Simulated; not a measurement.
Clean, relaxed (110) surface of LaSb, space group Fm-3m (No. 225) (top face towards +c):

```xyz
8
Lattice="4.6323 0.0000 0.0000 0.0000 6.5510 0.0000 0.0000 0.0000 23.9484" Properties=species:S:1:pos:R:3 pbc="T T T"
La    2.3161    0.0000    8.5000
Sb    2.3161    3.2755    8.5000
La    0.0000    3.2755   10.8161
Sb    0.0000    0.0000   10.8161
La    2.3161    0.0000   13.2522
Sb    2.3161    3.2755   13.2028
La    0.0000    3.2755   15.3141
Sb    0.0000    0.0000   15.4970
```

Method: DFT PBE, scalar-relativistic, plane waves, PAW. Cutoff 420 eV; k points 6×5×1 on the computed 8-atom cell (Γ-centred); Gaussian smearing, width 0.10 eV; no spin polarisation. The cell repeats along c with a dipole correction in the vacuum.

Several species are adsorbed on the top face in turn, one per 30.3 Å², without spin polarisation, so weakly bound open-shell ends would lie too high. E_ads counts from the clean slab and the free adsorbate (spin-polarised where open-shell); negative means bound. Each value is the lowest end among the sites tried, with the slab's lower part held and a dipole correction; heights count from the highest slab atom.

Problem. Order them from strongest to weakest binding.
A. F (atom)
B. H (atom)
C. Li (atom)

Solution. A (-5.84 eV), C (-2.27 eV), B (-2.01 eV).

Problem. Where do they sit, and how do they change the surface?

Solution. 
| adsorbate | sites tried | E_ads (eV) | closest contact with each bonded element | bonded neighbours | height (Å) | Δφ (eV) | Δp (e·Å) |
| --- | --- | --- | --- | --- | --- | --- | --- |
| H (atom) | 3 | -2.01 | H–La 2.43 Å | 2 | 0.73 | +1.02 | -0.135 |
| F (atom) | 3 | -5.84 | F–La 2.46 Å | 2 | 0.82 | +0.94 | -0.116 |
| Li (atom) | 3 | -2.27 | Li–Sb 2.61 Å; Li–La 3.62 Å | 3 | 1.20 | -1.09 | +0.169 |

Adsorbates that don't bind, break up or rebuild the slab are left out.

Each end is a local minimum or symmetric point. Spin-orbit coupling is left out, which matters for the bands of heavy elements. Spin polarisation was left out, and a magnetic state may lie lower. The rocksalt structure is a prototype's; whether LaSb takes it wasn't checked.

Counted from half a molecule instead of the free atom (electronic energies): H +0.26 eV, F -4.68 eV. The slab is thin: for H (atom), F (atom) the bottom face's work function shifts by over 0.1 eV too, so Δφ doesn't follow from Δp alone. For Li (atom): the change of work function follows from the dipole (Helmholtz): Δφ = −(e/ε0)·Δp/A = −180.95 V·Å × (+0.169 e·Å) / 30.3 Å² = -1.01 eV, against -1.09 eV computed; strictly the dipole sets the difference between the two faces. The added dipole points out of the slab (positive end outward), which lowers the work function.

Wall-clock times, where recorded: PBE cell relaxation (2 runs, 2 atoms), 4.5 to 8.1 s each; PBE relaxation (11 runs, 8 to 9 atoms), 55 s to 9.2 min each. They ran on 4 threads of Arm Neoverse V1 or Intel Xeon Platinum 8488C (Sapphire Rapids). Launch command: `dft run input.yaml --threads 4 --pin off --max-ram 10240MiB --backend cpu --events-out ev --progress --plain --runs-dir out`. Each time covers all that its run computed. The hosts were shared with other jobs. The program was a development build.
